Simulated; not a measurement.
A starting guess for GePt:

```
CELL_PARAMETERS angstrom
      5.89253     0.00000     0.00000
      0.00000     3.57514     0.00000
      0.00000     0.00000     6.63630
ATOMIC_POSITIONS crystal
  Pt 0.50560 0.25000 0.69520
  Pt 0.00560 0.25000 0.80480
  Pt 0.49440 0.75000 0.30480
  Pt 0.99440 0.75000 0.19520
  Ge 0.68790 0.25000 0.06960
  Ge 0.18790 0.25000 0.43040
  Ge 0.31210 0.75000 0.93040
  Ge 0.81210 0.75000 0.56960
```

Problem. What pressure and largest force component does DFT-PBEsol with PAW potentials find here?

Solution. -11.5 GPa and 0.27 eV/Å.

Problem. Cell and atoms are relaxed under the start's symmetry. What changes?

Solution. The volume shrinks by 7.4 % and the energy changes by -92 meV/atom; space group Pnma. Structure at the end of this first relaxation, on a coarse k-mesh:
```
CELL_PARAMETERS angstrom
      5.74673     0.00000     0.00000
      0.00000     3.70209     0.00000
      0.00000     0.00000     6.08375
ATOMIC_POSITIONS crystal
  Pt 0.49934 0.25000 0.69116
  Pt 0.99934 0.25000 0.80884
  Pt 0.50066 0.75000 0.30884
  Pt 0.00066 0.75000 0.19116
  Ge 0.68479 0.25000 0.08848
  Ge 0.18479 0.25000 0.41152
  Ge 0.31521 0.75000 0.91152
  Ge 0.81521 0.75000 0.58848
```

The cell was relaxed with PBEsol under the symmetry of its start. The run is not spin-polarised. Spin–orbit coupling is left out wherever it is not named.

Potentials: the later of the program's two PAW sets.
